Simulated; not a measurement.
In PBE (plane waves, PAW), HfO2 in the tetragonal phase (P4_2/nmc; Hf on 2a, O on 4d) relaxes to a = 3.604 Å, c = 5.265 Å. Its formation energy from the elements is -3.39 eV/atom, with no fitted shifts.

The Kohn–Sham gap is 4.67 eV (indirect). The valence maximum lies at Z and the conduction minimum at Γ. HSE06 on the same cell gives 6.31 eV. Gap from PBE with spin–orbit coupling: 4.67 eV. Electrons at the band edge weigh 0.88, 0.88, 1.0 mₑ (principal values).

An equation-of-state fit gives a bulk modulus of 165 GPa. The relaxed-ion elastic constants in GPa are C11 = 353, C12 = 226, C13 = 59.9, C33 = 265, C44 = 1.8, C66 = 164. Perturbation theory gives ε∞ = 5.25 (xx = yy), 4.69 (zz). Letting the ions move raises it to ε0 = 982 (xx = yy), 17.5 (zz). Born charges are Hf +5.28, O -2.64 e. The phonon dispersion is unstable, down to 21i cm⁻¹. Without the LO–TO term the highest mode at Γ lies at 648 cm⁻¹. Bader charges are Hf +2.66, O -1.33 e.

This is a known high-temperature phase of the composition, computed here at zero pressure and temperature. The cell was relaxed with PBE under the symmetry of its start; phonons on a q-mesh show weakly imaginary modes. No spin polarisation was allowed. The references are the lowest solids computed at this level, not always the standard phases (solids in place of the gases). Spin–orbit coupling is left out wherever it is not named.

Potentials: the later of the program's two PAW sets.
